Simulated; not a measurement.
MgSe, in the lowest of the structures calculated here: Fm-3m (No. 225), cF8, rock salt type; a = b = c = 5.4496 Å, α = β = γ = 90.00°; Se 4a (0.000, 0.000, 0.000); Mg 4b (0.500, 0.500, 0.500). Level of theory: PBEsol (plane waves to 420 eV, PAW, scalar-relativistic). Element references, the lowest calculated here: Mg (P6₃/mmc), Se (P3₁21).

Total energies (eV/atom, σ → 0; comparable only within this code, potentials and settings):

| phase | E (eV/atom) |
|---|---|
| MgSe (Fm-3m) | -3669.392 |
| Mg (P6₃/mmc) | -1912.052 |
| Se (P3₁21) | -5424.207 |

Problem. What is the formation energy of this Fm-3m form of MgSe from the elements?

Solution. E_f = -3669.392 − [1 × (-1912.052) + 1 × (-5424.207)] / 2 = -1.26 eV/atom (-2.5 eV per formula unit).

Static energies, no anion corrections, no zero-point energy. Values are rounded to 0.01 eV/atom. The compounds carry no spin polarisation.
